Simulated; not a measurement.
According to DFT-r²SCAN with PAW potentials, AlCrB in the orthorhombic phase (Cmcm; Al on 4c, B on 4c, Cr on 4c) relaxes to a = 2.985 Å, b = 13.803 Å, c = 2.948 Å. Against the elements it lies at -0.33 eV/atom, with no fitted shifts.

Electronic character: metallic (no gap). The magnetic state found is non-magnetic (starting moments vanished).

The bulk modulus is 2020 kbar.

The start of the workflow was typed in or built on a structure type; neither database checked (COD, Materials Project) lists it. Whether it is the stable phase at ambient conditions was not checked. The r²SCAN relaxation kept the symmetry of its start; its stability against distortions is not shown here. The workflow began spin-polarised and lost its moments. The references are the lowest solids computed at this level, not always the standard phases.

Potentials: the earlier of the program's two PAW sets. The files were generated under PBE; for other functionals the program regenerates the frozen cores, and for LDA and PBEsol the local potential too.
